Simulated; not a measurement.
Input file of a DFT run on CmC with the program:

```yaml
crystal:
  lattice:
    - [3.6194845531, 0.0, 0.0]
    - [-1.8097422766, 3.1345655716, 0.0]
    - [0.0, 0.0, 3.5324375997]
  atoms:
    - { symbol: Cm, position: [0.0, 0.0, 0.0], spin: 7.31 }
    - { symbol: C, position: [0.6666666667, 0.3333333333, 0.5] }
basis:
  ecutwfc: 420
  ecutrho_ratio: 4
kpoints:
  mp_grid: { grid: [6, 6, 6] }
hamiltonian:
  xc: pbe
  hubbard: { sites: [{ species: Cm, l: f, u_eff: 4.0 }] }
scf:
  occupations: { method: gaussian, width: 0.05 }
  lower_state_search: "off"
output:
  forces: true
  stress: true
  eigenvalues: true
  populations: true
magnetization:
  spin_polarized: true
relax:
  f_tol: 0.04
  max_steps: 40
  cell: { stress_tol: 0.4, fix: [volume] }
checkpoint:
  read: start.run
```

Launched as:
```sh
dft run input.yaml --threads 2 --pin off --max-ram 3072MiB --backend cpu --events-out ev --progress --plain --runs-dir out
```

The folder start.run holds the converged state of an earlier run on the same cell; the run starts from that state's density and uses only the symmetry operations that the state has.

This is a trial structure made by placing the elements on a prototype's sites, so it needn't be the stable form.

Q: About how long does the run take on 2 threads of Arm Neoverse V2, on a shared host, and how much memory does it need?

A: About 6.9 s, with a peak of 0.35 GiB.

Output, machine lines left out:

```
C: projections on atomic orbitals take those of the free atom [He] 2s2 2p2, of charge +0.00 (hamiltonian.pseudopotentials.projection_atoms); the dataset's partial waves leave at most 3.7e-9 of an orbital's norm unspanned inside its sphere
Pseudopotentials: kind: paw
Pseudopotential: Cm, paw, valence charge 18, recommended cutoff 420 eV (normal), Cm.paw
Pseudopotential: C, paw, valence charge 4, recommended cutoff 420 eV (normal), C.paw
Crystal: 2 atoms, lattice volume = 40.077 Å³
Basis set: ecut = 420 eV, 767 PW (Γ), exchange–correlation on 50×50×48 points (8 copies of the dense FFT grid, shifted against one another)
Bands: 19, of which v1, the nominal top of the filled ones, is band 11 counted from 1 (10 counted from 0)
Symmetry: 12 space group operations
Space group: P-6m2 (ITA 187), of the structure as read, at distance tolerance 3.4e-5 Å
Magnetic group: BNS 187.209 (UNI 1439), of the structure as read, at distance tolerance 3.4e-5 Å
k-points: 28 of 216 (time reversal used)
Initial density: read from a saved state, or passed on in memory by an earlier SCF of this step, an earlier step, the calling program or the single point that the run made first
Starting moments: Σ|m| = 7.31 μB on 1 of 2 sites; this step starts from the density that it was given
Initial wavefunctions: pseudopotential atomic-orbital guess
Functional: x = pbe(κ = 0.804, μ = 0.21951), c = pbe(β = 0.06672)
iter 1 solved again at ethr=4.85e-8 eV; its pass at ethr=3.10e-3 eV (dr2=1.07e-5 eV) is discarded
```

```
SCF iter   1: F=—  HF=-16443.476412 eV  |F-HF|=—  |Δ(HF+E_count)|=         —  Δρ=7.43e-6 (↑6.66e-6 ↓7.43e-6)  dr2=6.61e-9  dr2_m=1.66e-8  M=6.017 μB ∫|m|=7.959 μB
SCF iter   2: F=-16443.476412 eV  HF=-16443.476412 eV  |F-HF|=1.97e-8  |Δ(HF+E_count)|=   2.11e-8  Δρ=5.58e-6 (↑5.58e-6 ↓5.05e-6)  dr2=1.23e-9  dr2_m=9.88e-9  M=6.017 μB ∫|m|=7.959 μB
SCF 1 converged in 2 iterations: F = -16443.476412 eV  dr2 = 1.23e-9
relax step   1: F+E_penalty+E_count = -16443.47641231 eV  Δ(F+E_penalty+E_count) = +0.000e0 eV  max|allowed force component| = 1.388e-17 eV/Å  Δτ_max = 0.0000 Å  P = -10.066 GPa  Ω = 40.077 Å³  fix = [volume]  reactions: volume -10.066 GPa  (2 SCF iters, dr2 threshold 1.00e-7 eV, accepted)
SCF iter   1: F=—  HF=-16443.530362 eV  |F-HF|=—  |Δ(HF+E_count)|=         —  Δρ=7.71e-3 (↑7.71e-3 ↓6.86e-3)  dr2=1.14e-2  dr2_m=1.64e-2  M=6.078 μB ∫|m|=7.907 μB
SCF iter   2: F=—  HF=-16443.537461 eV  |F-HF|=—  |Δ(HF+E_count)|=   7.10e-3  Δρ=5.60e-3 (↑5.60e-3 ↓5.11e-3)  dr2=3.79e-3  dr2_m=9.28e-3  M=6.082 μB ∫|m|=7.899 μB
SCF iter   3: F=—  HF=-16443.549029 eV  |F-HF|=—  |Δ(HF+E_count)|=   1.16e-2  Δρ=1.65e-3 (↑1.65e-3 ↓9.40e-4)  dr2=2.33e-3  dr2_m=3.61e-4  M=6.083 μB ∫|m|=7.876 μB
SCF iter   4: F=—  HF=-16443.549102 eV  |F-HF|=—  |Δ(HF+E_count)|=   7.30e-5  Δρ=8.06e-4 (↑6.83e-4 ↓8.06e-4)  dr2=6.87e-4  dr2_m=1.07e-4  M=6.083 μB ∫|m|=7.878 μB
SCF iter   5: F=—  HF=-16443.549135 eV  |F-HF|=—  |Δ(HF+E_count)|=   3.35e-5  Δρ=3.46e-4 (↑2.86e-4 ↓3.46e-4)  dr2=5.10e-5  dr2_m=2.87e-5  M=6.083 μB ∫|m|=7.873 μB
SCF iter   6: F=—  HF=-16443.549191 eV  |F-HF|=—  |Δ(HF+E_count)|=   5.54e-5  Δρ=8.26e-5 (↑6.02e-5 ↓8.26e-5)  dr2=1.60e-6  dr2_m=1.63e-6  M=6.083 μB ∫|m|=7.869 μB
...
SCF 2 converged in 8 iterations: F = -16443.549194 eV  dr2 = 2.06e-8
...
SCF iter   3: F=—  HF=-16443.549757 eV  |F-HF|=—  |Δ(HF+E_count)|=   4.52e-6  Δρ=2.43e-5 (↑2.43e-5 ↓2.06e-5)  dr2=1.27e-6  dr2_m=1.45e-8  M=6.083 μB ∫|m|=7.867 μB
SCF iter   4: F=—  HF=-16443.549756 eV  |F-HF|=—  |Δ(HF+E_count)|=   2.28e-7  Δρ=3.78e-6 (↑2.11e-6 ↓3.78e-6)  dr2=2.93e-9  dr2_m=2.41e-9  M=6.083 μB ∫|m|=7.867 μB
SCF iter   5: F=-16443.549756 eV  HF=-16443.549756 eV  |F-HF|=1.12e-9  |Δ(HF+E_count)|=   2.23e-9  Δρ=1.77e-6 (↑1.40e-6 ↓1.77e-6)  dr2=2.32e-10  dr2_m=7.99e-10  M=6.083 μB ∫|m|=7.867 μB
SCF 3 converged in 5 iterations: F = -16443.549756 eV  dr2 = 2.32e-10
```

```
SCF converged after 5 iterations
Magnetization: 6.0834 μB (14.0417 up, 7.9583 down)
Absolute magnetization: 7.8668 μB (∫|ρ↑−ρ↓|, with the PAW one-centre terms)
Per-site moments (μB) at R_I (Å): [(6.63844, 1.12319), (-0.82153, 1.12319)]
Free energy (F): -16443.549756 eV
E sigma→0 (E₀):  -16443.548993 eV
Entropy (-TS):   -0.001527 eV (-0.763 meV/atom)
Fermi energy:    12.511604 eV
--- Forces (eV/Å), atoms counted from 1 ---
  atom   1  Cm     0.00000000     0.00000000     0.00000000
  atom   2  C      0.00000000     0.00000000     0.00000000
--- Stress (GPa, compression-positive) ---
       -9.743240       0.000000       0.000000
        0.000000      -9.743240       0.000000
        0.000000       0.000000      -9.338932
  P = ⅓ Tr σ = -9.6085 GPa (-96.085 kbar)
--- Relaxed structure (2 steps of the walk, 2 accepted, 1 SCFs on fresh bases) ---
  F+E_penalty+E_count = -16443.54975632 eV   max|allowed force component| = 3.701e-17 eV/Å   (the final SCF, on the basis selected at the relaxed cell)
  cell:  # Å, volume = 40.0773 Å³
    - [3.70989, 0.00000, 0.0]
    - [-1.85495, 3.21286, 0.0]
    - [0.0, 0.0, 3.36236]
  atoms:
    - { symbol: Cm, position: [0.00000, 0.00000, 0.0] }
    - { symbol: C, position: [0.66667, 0.33333, 0.50000] }
--- Löwdin populations: 2 sites ---
  site symbol       q [e]    m [muB]
     0     Cm     17.4772     7.0707
     1      C      4.4931    -0.9859
```

In short (PBE+U): energy lowered by 36.7 meV/atom, pressure -9.6 GPa, gap on the mesh zero (metallic), site spin moments Cm 6.64; C -0.82 μB.

Open d and f shells can converge to several self-consistent states; this is the one that the run reached. No spin–orbit coupling, a notable omission for heavy elements. Site moments are of spin, integrated over atomic spheres. Only parallel moments were tried, so the real magnetic order may be another. The k-mesh is coarse, so small energy differences aren't converged.
